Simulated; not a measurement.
Si$_{2}$C$_{2}$Cl: single run

input.yaml:

```yaml
crystal:
  lattice:
    - [5.859138, 0.0, 0.0]
    - [0.0, 5.859138, 0.0]
    - [0.0, 0.0, 4.174302]
  atoms:
    - { symbol: Cl, position: [0.0, 0.0, 0.0] }
    - { symbol: Cl, position: [0.5, 0.5, 0.0] }
    - { symbol: C, position: [0.16, 0.66, 0.5] }
    - { symbol: C, position: [0.34, 0.16, 0.5] }
    - { symbol: C, position: [0.84, 0.34, 0.5] }
    - { symbol: C, position: [0.66, 0.84, 0.5] }
    - { symbol: Si, position: [0.361, 0.861, 0.5] }
    - { symbol: Si, position: [0.139, 0.361, 0.5] }
    - { symbol: Si, position: [0.639, 0.139, 0.5] }
    - { symbol: Si, position: [0.861, 0.639, 0.5] }
  symmetry: { tolerance: 0.0003 }
kpoints:
  mp_grid: { grid: [3, 3, 4], shift: [0, 0, 0] }
magnetization:
  spin_polarized: false
scf:
  occupations: { method: gaussian, width: 0.2808 }
  max_iter: 75
hamiltonian:
  pseudopotentials: { kind: paw }
  xc: pbesol
basis:
  ecutwfc: "30 meV"
output:
  forces: true
  stress: true
  eigenvalues: true
```

The command:

```bash
dft run input.yaml --threads 1 --pin off --max-ram 2560MiB --backend cpu --events-out ev --progress --plain --runs-dir out
```

Origin of the cell: a known structure type with other elements, at an estimated volume, so it need not be a known compound.

Output:

```
Error: inconsistent input (basis.ecutwfc, kpoints): the smallest per-k basis holds n_pw = 0 plane waves (k-point 1, counted from 0 among those solved) but the deck needs at least 24 band(s) per channel, and no run solves more bands than the smallest per-k basis has plane waves; raise basis.ecutwfc until the smallest per-k basis, which caps the automatic band count, holds at least 24 plane waves
```

**Question.** What is wrong with this input?

**Answer.** It holds a cutoff in the wrong unit: `basis.ecutwfc` typed as "30 meV". The input was rejected before any iteration.

Cost: the run behind this (10 atoms in its input) lasted 0.15 s of wall time on one thread of Arm Neoverse V1, with a peak memory of 0.076 GiB. The host was shared, so the time is rough. The program was a development build.
